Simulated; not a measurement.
Task: Each is relaxed and computed with DFT-HSE06 with PAW potentials. Which is the only one with a gap?
A) HfSi, rock salt
B) ZrSi, rock salt
C) KF, rock salt
D) TiGe, rock salt

Result: C, KF, rock salt. KF: gap 8.10 eV (direct); ZrSi: metal; HfSi: metal; TiGe: metal. Constructed cells (a structure type filled with these elements, in neither database checked): ZrSi, rock salt; HfSi, rock salt; TiGe, rock salt. All cells were relaxed under the symmetry of their starts (and spin orders); stability against distortions was not tested throughout. Rows with no word on spin ran without spin polarisation. Spin–orbit coupling is left out wherever it is not named.

Potentials: the later of the program's two PAW sets.
